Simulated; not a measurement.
## Profile along the N–Nb line in NbN (rock salt)

NbN (rock salt)

```cif
data_N4Nb4
_chemical_formula_sum 'N4 Nb4'
_space_group_name_H-M_alt 'Fm-3m'
_space_group_IT_number 225
_space_group_name_Hall '-F 4 2 3'
_cell_length_a 4.41122
_cell_length_b 4.41122
_cell_length_c 4.41122
_cell_angle_alpha 90.000
_cell_angle_beta 90.000
_cell_angle_gamma 90.000
loop_
_atom_site_label
_atom_site_type_symbol
_atom_site_symmetry_multiplicity
_atom_site_Wyckoff_symbol
_atom_site_fract_x
_atom_site_fract_y
_atom_site_fract_z
_atom_site_occupancy
N1 N 4 a 0.00000 0.00000 0.00000 1
Nb1 Nb 4 b 0.50000 0.50000 0.50000 1
```
(The calculation used a cell of 2 atoms; values per cell refer to that cell.)

Fields along a shortest N–Nb line of a {110} plane (2.21 Å), from N to Nb, interpolated on the slice's grid (step about 0.2 Å). Calculation: r2SCAN (plane waves to 500 eV, PAW, scalar-relativistic). k mesh 18×18×18. These are valence fields of a PAW run, semicore shells included where kept as valence: close to a nucleus they are smooth pseudo fields. NbN is run without spin polarisation. NbN was relaxed with its symmetry unable to fall. This is a high-temperature form of NbN.

```json
[
 {"distance from N (Å)": "0.00", "valence electron density (e/Å³)": "3.44", "electron localisation function": "x"},
 {"distance from N (Å)": "0.22", "valence electron density (e/Å³)": "3.54", "electron localisation function": "x"},
 {"distance from N (Å)": "0.44", "valence electron density (e/Å³)": "2.68", "electron localisation function": "0.69"},
 {"distance from N (Å)": "0.66", "valence electron density (e/Å³)": "1.37", "electron localisation function": "0.81"},
 {"distance from N (Å)": "0.88", "valence electron density (e/Å³)": "0.70", "electron localisation function": "0.55"},
 {"distance from N (Å)": "1.10", "valence electron density (e/Å³)": "0.53", "electron localisation function": "0.15"},
 {"distance from N (Å)": "1.33", "valence electron density (e/Å³)": "1.00", "electron localisation function": "0.32"},
 {"distance from N (Å)": "1.55", "valence electron density (e/Å³)": "2.70", "electron localisation function": "0.70"},
 {"distance from N (Å)": "1.77", "valence electron density (e/Å³)": "4.77", "electron localisation function": "0.70"},
 {"distance from N (Å)": "1.99", "valence electron density (e/Å³)": "4.85", "electron localisation function": "x"},
 {"distance from N (Å)": "2.21", "valence electron density (e/Å³)": "4.08", "electron localisation function": "x"}
]
```

x: too close to a nucleus for the ELF to mean much.

Density on the N–Nb line (2.21 Å) at its density minimum, 1.0 Å from N: 0.53 e/Å³. ELF at that point: 0.2.
